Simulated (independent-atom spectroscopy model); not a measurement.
# X-ray reflectivity of MoS₂ / Nb₂O₅ / Ag / SiO₂

Calculated: specular X-ray reflectivity by Parratt recursion with Névot-Croce roughness and Henke factors; no beam divergence or background; θ is the grazing angle of incidence, not 2θ. Photon energy 6930.3 eV; layers from the top.

| layer | density (g/cm³) | thickness (nm) | roughness of its top (nm) |
| --- | --- | --- | --- |
| MoS₂ | 4.85 | 5.38 | 0.34 |
| Nb₂O₅ | 3.96 | 4.55 | 0.17 |
| Ag | 9.93 | 1.61 | 0.54 |
| SiO₂ | 2.2 | substrate | 0.54 |

(θ (°), log₁₀ R): (0.100, -0.02), (0.150, -0.03), (0.200, -0.04), (0.250, -0.07), (0.300, -0.16), (0.350, -0.30), (0.400, -0.59), (0.450, -1.14), (0.500, -2.41), (0.550, -2.08), (0.600, -1.56), (0.650, -1.43), (0.700, -1.46), (0.750, -1.60), (0.800, -1.84), (0.850, -2.22), (0.900, -2.73), (0.950, -2.87), (1.000, -2.58), (1.050, -2.39), (1.100, -2.33), (1.150, -2.38), (1.200, -2.53), (1.250, -2.80), (1.300, -3.22), (1.350, -3.74), (1.400, -3.60), (1.450, -3.24), (1.500, -3.04), (1.550, -2.97), (1.600, -3.00), (1.650, -3.12), (1.700, -3.33), (1.750, -3.65), (1.800, -4.12), (1.850, -4.46), (1.900, -4.19), (1.950, -3.94), (2.000, -3.83), (2.050, -3.84), (2.100, -3.95), (2.150, -4.19), (2.200, -4.59), (2.250, -5.41), (2.300, -5.90), (2.350, -4.94), (2.400, -4.60), (2.450, -4.47), (2.500, -4.45), (2.550, -4.53), (2.600, -4.70), (2.650, -4.96), (2.700, -5.37), (2.750, -5.93), (2.800, -6.14), (2.850, -5.81), (2.900, -5.62), (2.950, -5.57), (3.000, -5.61), (3.050, -5.68)

The reflectivity stays below one half from 0.35° on. Away from its ends the grid shows 6 minima deeper than 0.02 in log₁₀ R, and log₁₀ R is -5.7 at 3.05°.
